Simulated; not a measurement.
Relaxed Al2O3 (space group Cmc2_1):

```
CELL_PARAMETERS angstrom
      4.81736    -2.73388     0.00000
      4.81736     2.73388     0.00000
      0.00000     0.00000     4.88919
ATOMIC_POSITIONS crystal
  Al 0.99357 0.67106 0.43107
  Al 0.00643 0.32894 0.93107
  Al 0.32894 0.00643 0.43107
  Al 0.67106 0.99357 0.93107
  O  0.78072 0.21928 0.99227
  O  0.21928 0.78072 0.49227
  O  0.89855 0.65930 0.08666
  O  0.10145 0.34070 0.58666
  O  0.34070 0.10145 0.08666
  O  0.65930 0.89855 0.58666
```

The atoms are displaced by Q × the pattern below (from a DFPT mode at Γ, largest move 1; Q in Å), at fixed cell.

| atom | x | y | z |
|---|---|---|---|
| Al1 | -0.042 | 0.434 | 0.281 |
| Al2 | 0.042 | -0.434 | 0.281 |
| Al3 | 0.042 | 0.434 | 0.281 |
| Al4 | -0.042 | -0.434 | 0.281 |
| O5 | 0.000 | 0.248 | -0.969 |
| O6 | 0.000 | -0.248 | -0.969 |
| O7 | 0.394 | -0.600 | 0.010 |
| O8 | -0.394 | 0.600 | 0.010 |
| O9 | -0.394 | -0.600 | 0.010 |
| O10 | 0.394 | 0.600 | 0.010 |

All values below come from LDA (plane waves to 420 eV, PAW, scalar-relativistic). k mesh 7×7×7 (Γ-centred), Fermi-Dirac smearing 0.05 eV. Energies are smeared free energies. Al2O3 was relaxed with its symmetry unable to fall. This structure of Al2O3 comes from the Materials Project and wasn't matched to a measured cell, so whether it has been observed is unchecked; the measured ambient cells at hand have space group No. 167. ΔE is measured from the undisplaced structure.

```json
[
 {"Q (Å)": "-0.180", "ΔE (meV/cell)": "385"},
 {"Q (Å)": "-0.120", "ΔE (meV/cell)": "168"},
 {"Q (Å)": "-0.060", "ΔE (meV/cell)": "42"},
 {"Q (Å)": "0.000", "ΔE (meV/cell)": "0"},
 {"Q (Å)": "0.060", "ΔE (meV/cell)": "42"},
 {"Q (Å)": "0.120", "ΔE (meV/cell)": "171"},
 {"Q (Å)": "0.180", "ΔE (meV/cell)": "394"}
]
```

Q: Which DFPT wavenumber at Γ belongs to this mode?
A. 153 cm⁻¹
B. 259 cm⁻¹
C. 774 cm⁻¹
D. 586 cm⁻¹

A: B, 259 cm⁻¹. The curvature of the scan gives 259 cm⁻¹

(For displaced atoms, the force is minus the slope of the energy, and its curvature is a force constant, which sets phonon frequencies.)
